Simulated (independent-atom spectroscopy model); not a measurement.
## Photoelectron survey of NaLiSi₂H₄O₇

Material: NaLiSi₂H₄O₇, density 2.151 g/cm³ (from a DFT-relaxed cell). Simulated without chemical shifts from Dirac-Slater cross sections, dipole angular factors and TPP-2M paths; analyser transmission is flat. The TPP-2M gap parameter is set to 0, which shortens the paths if the solid is an insulator. At this photon energy non-dipole terms are ignored and TPP-2M is extrapolated. Listed are full shells bound by more than 14 eV, with kinetic energy above 150 eV and area above 1 % of the strongest (a doublet is listed only if both partners pass the cuts on binding and kinetic energy, and then whole if its stronger partner passes 1 %); Auger lines and the 2s levels of N, O and F are left out, and shallow levels are bands in real solids.

Input settings:

```yaml
task: "xps"
elements: ["Na", "Li", "Si", "H", "O"]
counts: [1, 1, 2, 4, 7]
density: 2.151   # g/cm^3
photon_energy: 5414.7   # eV
source_analyser_angle: 60   # deg
valence_electrons: 56
tpp_gap_parameter: 0.0   # eV
```

Conditions: photon energy 5414.7 eV, 60° between source and analyser.

| binding energy (eV) | assignment | relative intensity |
| --- | --- | --- |
| 63.5 | Na 2s | 1.6 |
| 99.2 | Si 2p3/2 | 1.3 |
| 99.8 | Si 2p1/2 | 0.65 |
| 149.7 | Si 2s | 8.4 |
| 532.0 | O 1s | 49.9 |
| 1070.8 | Na 1s | 23.5 |
| 1839.0 | Si 1s | 100.0 |

Question: How do the shares of the listed intensity compare with the atomic fractions?

Answer: Si: 59.5 % of the intensity, 13.3 % of the atoms; O: 26.9 % of the intensity, 46.7 % of the atoms; Na: 13.5 % of the intensity, 6.7 % of the atoms. Subshell cross sections and mean free paths differ from peak to peak. No peak is listed for Li, H (not excited, outside the range or under the cut).
